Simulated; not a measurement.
GaCo in space group P6/mmm (No. 191; Co on 3f, Ga on 2d, Ga on 1a), r²SCAN in a plane-wave PAW code, all energies at zero smearing, with the estimated change up to a 700 eV cutoff added, with one set of potentials and settings (totals compare only within such a set). Cell of 6 atoms (3 Co, 3 Ga): -26766.456 eV.

| element | reference phase | E (eV/atom) |
|---|---|---|
| Co | Fm-3m, 1 atoms in the cell, spin-polarised | -5131.5563 |
| Ga | Cmce, 4 atoms in the cell | -3790.2722 |

Formation energy per atom, worked out: (-26766.456 − 3×(-5131.5563) − 3×(-3790.2722))/6 = -0.162 eV/atom (-16 kJ per mol of atoms), at 0 K, without zero-point energy or fitted corrections.

The start of the workflow was typed in or built on a structure type; neither database checked (COD, Materials Project) lists it. COD files the formula under space group No. 221. Its standing as an ambient phase is unchecked. Symmetry was held in the r²SCAN relaxation; its stability against distortions is not shown here. Magnetic state: ferromagnetic, the only order run, not a proven ground state. Other orbital occupations within this spin state were not tried. The references are the lowest solids computed at this level, not always the standard phases.

Potentials: the earlier of the program's two PAW sets. The files were generated under PBE; for other functionals the program regenerates the frozen cores, and for LDA and PBEsol the local potential too.
